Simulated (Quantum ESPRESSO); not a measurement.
```
GaF3
1.0
    2.45300     1.41624     4.39129
   -2.45300     1.41624     4.39129
    0.00000    -2.83248     4.39129
Ga F
2 6
Cartesian
  0.00000   0.00000   6.58693
  0.00000   0.00000   0.00000
 -0.91705  -1.24410   7.68475
  0.91705   1.24410   5.48911
  1.53595  -0.17214   7.68475
 -1.53595   0.17214   5.48911
 -0.61890   1.41624   7.68475
  0.61890  -1.41624   5.48911
```
Geometry: a computed entry of the Materials Project; it was not checked against measured cells. It is GaF3 in R-3c; whether this form has been observed was not checked. Stability against distortions was not tested. Forces on the atoms reach 0.18 eV/Å at this level.

A lattice sum over point charges, one formal value an element (Ga +3, F -1), with no Sternheimer factor, costs far less than a self-consistent run. Taken along the main axis of each site's self-consistent tensor, it gives:

| site | V along that axis, point charges (a.u.) |
|---|---|
| Ga (atoms 1, 2) | 0.002 |
| F (atoms 3, 4, 5, 6, 7, 8) | 0.192 |

How do the values of PBE PAW (JTH datasets; density from pw.x of a modified build of Quantum ESPRESSO, gradients reconstructed from it by a script) compare?


| site | Vzz, PAW (a.u.) | PAW over point charges |
|---|---|---|
| Ga | -0.053 | – |
| F | 1.554 | 8.1 |
  Cores are frozen. Against all-electron runs on small test molecules, this scheme's |Vzz| missed by −8 % on Ga, −6 to +4 % (−29 % in KF) on F.
